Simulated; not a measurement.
Geometry optimisation: input, command and trajectory.

```yaml
crystal:
  lattice:
    - [1.5591513808, 0.9001764693, 4.9218255737]
    - [-1.5591513808, 0.9001764693, 4.9218255737]
    - [0.0, -1.8003529388, 4.9218255737]
  atoms:
    - { symbol: Sc, position: [0.5, 0.5, 0.5] }
    - { symbol: Ni, position: [0.0, 0.0, 0.0] }
    - { symbol: C, position: [0.25, 0.25, 0.25] }
    - { symbol: C, position: [0.75, 0.75, 0.75] }
basis:
  ecutwfc: 420
kpoints:
  mp_grid: { grid: [6, 6, 6] }
hamiltonian:
  xc: pbe
scf:
  occupations: { method: gaussian, width: 0.1 }
  lower_state_search: "off"
output:
  forces: true
  stress: true
  eigenvalues: true
relax:
  adjacent_minimum: "off"
  f_tol: 0.04
  max_steps: 70
  cell: { stress_tol: 0.4 }
```

```bash
dft run input.yaml --threads 1 --pin off --max-ram 2560MiB --backend cpu --events-out ev --progress --plain --runs-dir out
```

The calculation used an electronic-structure code, DFT PBE, scalar-relativistic, plane waves, PAW.

Of 7 frames 6 are shown, positions in Å and forces in eV/Å; the SCF threshold varies from step to step. Steps run on the plane waves of an earlier cell, with a Pulay correction in the pressure. The basis is chosen afresh for the last frame, the zero of the energies, and at times for earlier ones too; energy and pressure step there, also at an unchanged geometry.

```xyz
4
Lattice="1.5592 0.9002 4.9218 -1.5592 0.9002 4.9218 0.0000 -1.8004 4.9218" Properties=species:S:1:pos:R:3:forces:R:3 pbc="T T T" step=1 free_energy_over_end_meV_per_atom=252.50 pressure_GPa=-1.68
Sc    0.0000    0.0000    7.3827    0.0000    0.0000    0.0000
Ni    0.0000    0.0000    0.0000    0.0000    0.0000    0.0000
C     0.0000    0.0000    3.6914    0.0000    0.0000    3.2464
C     0.0000    0.0000   11.0741    0.0000    0.0000   -3.2464
4
Lattice="1.5913 0.9187 4.6813 -1.5913 0.9187 4.6813 0.0000 -1.8374 4.6813" Properties=species:S:1:pos:R:3:forces:R:3 pbc="T T T" step=2 free_energy_over_end_meV_per_atom=66.97 pressure_GPa=-5.53
Sc    0.0000    0.0000    7.0220    0.0000    0.0000    0.0000
Ni    0.0000    0.0000    0.0000    0.0000    0.0000    0.0000
C     0.0000    0.0000    3.6345    0.0000    0.0000    1.6700
C     0.0000    0.0000   10.4094    0.0000    0.0000   -1.6700
4
Lattice="1.5591 0.9001 4.5418 -1.5591 0.9001 4.5418 0.0000 -1.8002 4.5418" Properties=species:S:1:pos:R:3:forces:R:3 pbc="T T T" step=3 free_energy_over_end_meV_per_atom=14.79 pressure_GPa=8.77
Sc    0.0000    0.0000    6.8127    0.0000    0.0000    0.0000
Ni    0.0000    0.0000    0.0000    0.0000    0.0000    0.0000
C     0.0000    0.0000    3.6690    0.0000    0.0000   -0.2323
C     0.0000    0.0000    9.9564    0.0000    0.0000    0.2323
4
Lattice="1.5915 0.9188 4.5055 -1.5915 0.9188 4.5055 0.0000 -1.8377 4.5055" Properties=species:S:1:pos:R:3:forces:R:3 pbc="T T T" step=4 free_energy_over_end_meV_per_atom=1.65 pressure_GPa=0.17
Sc    0.0000    0.0000    6.7582    0.0000    0.0000    0.0000
Ni    0.0000    0.0000    0.0000    0.0000    0.0000    0.0000
C     0.0000    0.0000    3.6233    0.0000    0.0000    0.1709
C     0.0000    0.0000    9.8931    0.0000    0.0000   -0.1709
4
Lattice="1.5951 0.9209 4.4864 -1.5951 0.9209 4.4864 0.0000 -1.8418 4.4864" Properties=species:S:1:pos:R:3:forces:R:3 pbc="T T T" step=5 free_energy_over_end_meV_per_atom=0.64 pressure_GPa=-0.03
Sc    0.0000    0.0000    6.7296    0.0000    0.0000    0.0000
Ni    0.0000    0.0000    0.0000    0.0000    0.0000    0.0000
C     0.0000    0.0000    3.6223    0.0000    0.0000    0.0543
C     0.0000    0.0000    9.8369    0.0000    0.0000   -0.0543
4
Lattice="1.6016 0.9247 4.4404 -1.6016 0.9247 4.4404 0.0000 -1.8493 4.4404" Properties=species:S:1:pos:R:3:forces:R:3 pbc="T T T" step=7 free_energy_over_end_meV_per_atom=0.00 pressure_GPa=0.08
Sc    0.0000    0.0000    6.6605    0.0000    0.0000    0.0000
Ni    0.0000    0.0000    0.0000    0.0000    0.0000    0.0000
C     0.0000    0.0000    3.5987    0.0000    0.0000    0.0033
C     0.0000    0.0000    9.7224    0.0000    0.0000   -0.0033
```

The start puts this composition into another compound's structure type, which needn't suit it. At the end the space group is R-3m (tolerance 0.05 Å).

Time: 18 s on 1 thread of Arm Neoverse V1, on a shared host, peak memory 0.35 GiB.

The k mesh is coarse. Spin polarisation was left out, and a magnetic state may lie lower.